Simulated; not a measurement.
Te (P3_221), relaxed and computed with several functionals (plane waves, PAW).

```json
[
 {"functional": "LDA", "a (Å)": "4.278", "c (Å)": "5.927", "V (Å³/atom)": "31.32", "gap (eV)": "none", "B₀ by P(V) fit (GPa)": "36.6"},
 {"functional": "r²SCAN", "a (Å)": "…", "c (Å)": "…", "V (Å³/atom)": "…", "gap (eV)": "…", "B₀ by P(V) fit (GPa)": "…"},
 {"functional": "PBE", "a (Å)": "4.524", "c (Å)": "5.951", "V (Å³/atom)": "35.17", "gap (eV)": "0.21", "B₀ by P(V) fit (GPa)": "17.2"}
]
```

Question: Complete the blanks.

Answer: 
- r²SCAN, a (Å): 4.626
- r²SCAN, c (Å): 5.902
- r²SCAN, V (Å³/atom): 36.46
- r²SCAN, gap (eV): 0.55
- r²SCAN, B₀ by P(V) fit (GPa): 12.6

Not the usual ambient phase: Te, P3_221 (Te on 3a). Weakly bound layers, chains or molecules computed without a dispersion correction, so cells and soft constants are ill determined: Te, P3_221 (Te on 3a) with LDA; Te, P3_221 (Te on 3a) with r²SCAN; Te, P3_221 (Te on 3a) with PBE. All cells were relaxed under the symmetry of their starts (and spin orders); stability against distortions was not tested throughout. Spin–orbit coupling is left out wherever it is not named.

Potentials: the later of the program's two PAW sets.

The program is a plane-wave DFT code.
